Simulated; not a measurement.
Fe2OS2:
```
CELL_PARAMETERS angstrom
      3.75968     0.00000     0.00000
      0.00000     3.75968     0.00000
      0.00000     0.00000    32.00000
ATOMIC_POSITIONS crystal
  O  0.00000 0.00000 0.50000
  Fe 0.50000 0.00000 0.50000
  Fe 0.00000 0.50000 0.50000
  S  0.50000 0.50000 0.54613
  S  0.50000 0.50000 0.45387
```
The run is spin-polarised; directions of the spins, atom by atom: 0 ↑ ↑ 0 0.
The layer is periodic in x and y and isolated along z.

In-plane strain on the PBE-relaxed layer, atoms relaxed; plane-wave PAW PBE. Strained cells keep their symmetry and size, so buckling under compression is not allowed; words on stability below refer to the unstrained layer.

```csv
strain x / y (%),ΔE (meV/atom),tension xx (N/m),tension yy (N/m),thickness (Å),work function (eV)
-4 / -4,54.3,-8.86,-8.86,3.04,5.38
-2 / -2,[?],[?],[?],[?],[?]
-1 / 0,1.3,-1.39,-0.45,2.96,5.44
0 / 0,0.0,-0.01,-0.01,2.95,5.44
1 / 0,1.2,1.34,0.47,2.94,5.45
2 / 2,[?],[?],[?],[?],[?]
4 / 4,42.8,4.62,4.62,2.90,5.54
```

### Question
What belongs in the gaps?

### Answer

- -2 / -2, ΔE (meV/atom): 12.2
- -2 / -2, tension xx (N/m): -3.70
- -2 / -2, tension yy (N/m): -3.70
- -2 / -2, thickness (Å): 2.99
- -2 / -2, work function (eV): 5.42
- 2 / 2, ΔE (meV/atom): 12.7
- 2 / 2, tension xx (N/m): 3.43
- 2 / 2, tension yy (N/m): 3.43
- 2 / 2, thickness (Å): 2.91
- 2 / 2, work function (eV): 5.45

Space group P4/mmm (V2Se2O-type). The layer was typed in or built on a layer type; whether it exists free-standing was not checked. The PBE relaxation kept the symmetry of its start; whether a distortion lowers the energy is not shown. The final state is ferromagnetic, chosen from 5 collinear starts compared on coarse meshes (ties went to the first, and starts can fall back to one state), not a proven ground state. No Hubbard U is applied.

Potentials: the later of the program's two PAW sets.
